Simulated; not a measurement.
Polymorphs of ZnS, each relaxed with DFT-LDA with PAW potentials:

A: R3m
a = b = 3.7404 Å, c = 27.6032 Å, α = β = 90.00°, γ = 120.00°

```json
[
 {"atom": "Zn", "site": "3a", "symmetry": "3m", "x": "0.0000", "y": "0.0000", "z": "0.0000"},
 {"atom": "Zn", "site": "3a", "symmetry": "3m", "x": "0.0000", "y": "0.0000", "z": "0.2223"},
 {"atom": "Zn", "site": "3a", "symmetry": "3m", "x": "0.0000", "y": "0.0000", "z": "0.4446"},
 {"atom": "S", "site": "3a", "symmetry": "3m", "x": "0.0000", "y": "0.0000", "z": "0.0832"},
 {"atom": "S", "site": "3a", "symmetry": "3m", "x": "0.0000", "y": "0.0000", "z": "0.5278"},
 {"atom": "S", "site": "3a", "symmetry": "3m", "x": "0.0000", "y": "0.0000", "z": "0.3054"}
]
```

B: rock salt (Fm-3m)
a = b = c = 4.966 Å, α = β = γ = 90.00°

| atom | site | symmetry | x | y | z |
|---|---|---|---|---|---|
| Zn | 4a | m-3m | 0.0000 | 0.0000 | 0.0000 |
| S | 4b | m-3m | 0.5000 | 0.5000 | 0.5000 |

### Question
Order them by energy per atom at 0 K (lowest first) at the level LDA.

### Answer
A (+0 meV/atom), B (+273 meV/atom)

### Question
Give each one's gap.

### Answer
A 2.17 eV; B no gap.

Not the usual ambient phase: A; B. Unstable at this level: B. All cells were relaxed under the symmetry of their starts (and spin orders); stability against distortions was not tested throughout.

Energies hold the estimated change up to a 700 eV cutoff; steps of a few meV lie near the error of the meshes.

Potentials: the later of the program's two PAW sets.
